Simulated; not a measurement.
Consider the following.

PbS:
```
CELL_PARAMETERS angstrom
      2.05600    -5.81317     0.00000
      2.05600     5.81317     0.00000
      0.00000     0.00000     4.26752
ATOMIC_POSITIONS crystal
  Pb 0.87325 0.12675 0.75000
  Pb 0.12675 0.87325 0.25000
  S  0.64070 0.35930 0.75000
  S  0.35930 0.64070 0.25000
```

This is the PBE+D3(BJ)-relaxed structure. x, y and z are the axes in which the lattice vectors are written.

Problem. All from DFT-PBE+D3(BJ) with PAW potentials, unless another level is named. Predict the gap with spin–orbit coupling.

Solution. 0.69 eV.

Problem. Predict the HSE06 gap on the PBE+D3(BJ) cell.

Solution. 1.59 eV.

Problem. Give the band gap.

Solution. 1.05 eV (smallest direct gap 1.06 eV).

Problem. And the hole effective mass with spin–orbit coupling?

Solution. 0.100, 0.15, 0.92 mₑ (principal values).

Problem. Next, the weight of the conduction-edge state by species (Voronoi cells)?

Solution. Pb 60 %, S 40 %.

Problem. Give the valence-band maximum.

Solution. on the T–Y line, 26 % of the way from T (k = -0.500, -0.500, 0.371).

Space group Cmcm. The first step of the workflow began from a Materials Project structure, measured or hypothetical; the Crystallography Open Database copy checked does not list it. It is not the phase usual at ambient conditions (space group No. 225). Symmetry was held in the PBE+D3(BJ) relaxation; of distortions, only those at the zone centre were tested. Scalar-relativistic: spin–orbit coupling is off unless named, which matters more the heavier the elements.

Potentials: the later of the program's two PAW sets.
